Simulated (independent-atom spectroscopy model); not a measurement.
**Photoelectron survey of Ba₂IrO₄**

Material: Ba₂IrO₄, density 8.068 g/cm³ (from a DFT-relaxed cell). Simulated without chemical shifts from Dirac-Slater cross sections, dipole angular factors and TPP-2M paths; analyser transmission is flat. The TPP-2M gap parameter is set to 0, which shortens the paths if the solid is an insulator. At this photon energy non-dipole terms are ignored and TPP-2M is extrapolated. Listed are full shells bound by more than 14 eV, with kinetic energy above 150 eV and area above 1 % of the strongest (a doublet is listed only if both partners pass the cuts on binding and kinetic energy, and then whole if its stronger partner passes 1 %); Auger lines and the 2s levels of N, O and F are left out, and shallow levels are bands in real solids.

Conditions: photon energy 2984.3 eV, 60° between source and analyser.

Peaks as binding energy (eV) (assignment, relative intensity): 14.8 (Ba 5p3/2, 3.1), 17.0 (Ba 5p1/2, 1.7), 30.3 (Ba 5s, 1.9), 48.0 (Ir 5p3/2, 4.6), 60.8 (Ir 4f7/2, 10.8), 63.0 (Ir 5p1/2, 2.3), 63.8 (Ir 4f5/2, 8.6), 89.9 (Ba 4d5/2, 15.5), 92.6 (Ba 4d3/2, 11.0), 95.2 (Ir 5s, 2.2), 178.6 (Ba 4p3/2, 20.8), 192.0 (Ba 4p1/2, 10.9), 253.5 (Ba 4s, 9.9), 296.3 (Ir 4d5/2, 35.0), 311.9 (Ir 4d3/2, 25.1), 495.8 (Ir 4p3/2, 24.4), 532.0 (O 1s, 22.1), 577.8 (Ir 4p1/2, 11.2), 691.1 (Ir 4s, 8.8), 780.5 (Ba 3d5/2, 79.4), 795.7 (Ba 3d3/2, 55.9), 1063.0 (Ba 3p3/2, 74.7), 1137.0 (Ba 3p1/2, 37.4), 1293.0 (Ba 3s, 27.3), 2040.0 (Ir 3d5/2, 100.0), 2116.0 (Ir 3d3/2, 66.6).
